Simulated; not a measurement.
Values for one crystal, relaxed and computed with plane-wave PAW r²SCAN; other levels are named.

```yaml
volume_per_atom: 14.75 Å³
electronic_character: metallic (no gap)
highest_zone_centre_frequency: 13.89 THz
Poisson's ratio: 0.22
Formation energy from the elements (no fitted shifts): -0.79 eV/atom
Pressure derivative B′: 4.1
Density of states at the Fermi level: 0.21 states/eV per atom (mean over ±0.08 eV)
```

### Question
Which compound is it?
A. CoSi2, fluorite or antifluorite type
B. TiSi, Pnma (Ti on 4c, Si on 4c)
C. SiNi, Pnma (Si on 4c, Ni on 4c)
D. Si2W, MoSi2 or CaC2 type

### Answer
B, TiSi, Pnma (Ti on 4c, Si on 4c)

The workflow started from a Materials Project entry (that database holds measured and hypothetical structures alike); the Crystallography Open Database copy checked does not list it. The cell has the FeB type, the well-known structure of TiSi. The cell was relaxed with r²SCAN under the symmetry of its start; of distortions, only those at the zone centre were tested. The run is not spin-polarised. As this level gives no gap, phonon frequencies hold no LO–TO term and depend on the k-mesh and smearing (Fermi–Dirac, 0.1 eV here). The references are the lowest solids computed at this level, not always the standard phases.

Potentials: the earlier of the program's two PAW sets. The files were generated under PBE; for other functionals the program regenerates the frozen cores, and for LDA and PBEsol the local potential too.
